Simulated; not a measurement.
Starting cell, CsSnBr$_{3}$ (cubic perovskite):

```yaml
crystal:
  lattice:
    - [5.82884, 0.00000, 0.00000]
    - [0.00000, 5.82884, 0.00000]
    - [0.00000, 0.00000, 5.82884]
  atoms:
    - { symbol: Cs, position: [0.00000, 0.00000, 0.00000] }
    - { symbol: Sn, position: [0.50000, 0.50000, 0.50000] }
    - { symbol: Br, position: [0.00000, 0.50000, 0.50000] }
    - { symbol: Br, position: [0.50000, 0.50000, 0.00000] }
    - { symbol: Br, position: [0.50000, 0.00000, 0.50000] }
```

In this cell atom 2 (Sn, nearest neighbour Br at 2.914 Å; its periodic images, 5.8 Å or more away, move with it) is moved by s along Cartesian x, unit vector (1.000, 0.000, 0.000); all other atoms and the cell stay fixed.

Computed with r2SCAN (plane waves to 500 eV, PAW, scalar-relativistic). k mesh 5×5×5 (Γ-centred), Fermi-Dirac smearing 0.05 eV. E stands for the smeared free energy. On this mesh the relaxed cell isn't quite at rest: it carries a pressure of -0.1 GPa (compression positive) at the zero of the scan. The mesh also misses the point R, where both band edges lie, so the small ΔE near s = 0, and with them the quadratic term, may shift noticeably on a denser mesh. CsSnBr3 was placed on the cubic-perovskite prototype, the structure that it takes at about room temperature and above; on cooling it distorts to lower symmetry. CsSnBr3 was relaxed with its symmetry unable to fall. ΔE is measured from the undisplaced structure.

```
s (Å)   ΔE (meV/cell)
------  -------------
-0.580            691
-0.464       withheld
-0.348            120
-0.232             34
-0.116              6
0.000               0
0.116               6
0.232              34
0.348             120
0.464        withheld
0.580             691
```

Problem. Fit an even polynomial form (powers 2, 4) to the given rows and predict ΔE at s = 0.464.

Solution. Least squares on the 9 given rows: ΔE = (384.5)·s² + (4964)·s⁴, in meV/cell with s in Å; root-mean-square residual 0.6 meV/cell. At 0.464 the fit gives 313 meV/cell; the calculation gives 314 meV/cell, so the interpolation is off by -1 (-0.3 %). The quadratic term alone would give 83 meV/cell.

(A displaced cell: forces are minus the slopes of the energy, force constants its curvatures, and phonons follow from these.)
